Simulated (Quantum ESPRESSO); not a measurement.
# Electric field gradients in N$_{2}$

```yaml
crystal:
  lattice:
    - [5.56052, 0.00000, 0.00000]
    - [0.00000, 5.56052, 0.00000]
    - [0.00000, 0.00000, 5.56052]
  atoms:
    - { symbol: N, position: [0.05740, 0.05740, 0.05740] }
    - { symbol: N, position: [0.94260, 0.94260, 0.94260] }
    - { symbol: N, position: [0.44260, 0.94260, 0.55740] }
    - { symbol: N, position: [0.55740, 0.05740, 0.44260] }
    - { symbol: N, position: [0.55740, 0.44260, 0.94260] }
    - { symbol: N, position: [0.44260, 0.55740, 0.05740] }
    - { symbol: N, position: [0.94260, 0.55740, 0.44260] }
    - { symbol: N, position: [0.05740, 0.44260, 0.55740] }
```
The geometry is a computed Materials Project entry, not a measured one. It is N2 in Pa-3; whether this form has been observed was not checked. Stability against distortions was not tested. Forces on the atoms reach 0.35 eV/Å at this level.

Principal values are ordered |Vxx| ≤ |Vyy| ≤ |Vzz|, η = (Vxx − Vyy)/Vzz, and C_Q = eQVzz/h is given by its size. Cores are frozen. Against all-electron runs on small test molecules, this scheme's |Vzz| missed by under 1 % on N.

Quadrupole moments taken as inputs (sizes, barn, from the tables of PySCF and pymatgen): ¹⁴N 0.0204.

### Question
What do the calculations give at each independent site (field gradients by PBE PAW (JTH datasets; density from pw.x of a modified build of Quantum ESPRESSO, gradients reconstructed from it by a script), 25 Ha, k-mesh 4×4×4 through Γ)?

### Answer
| site | site symmetry | Vzz (10²¹ V/m²) | η_Q | ∣C_Q∣ (MHz) |
|---|---|---|---|---|
| N (atoms 1, 2, 3, 4, 5, 6, …) | 3 | -11.60 | 0.00 | 5.72 (¹⁴N) |
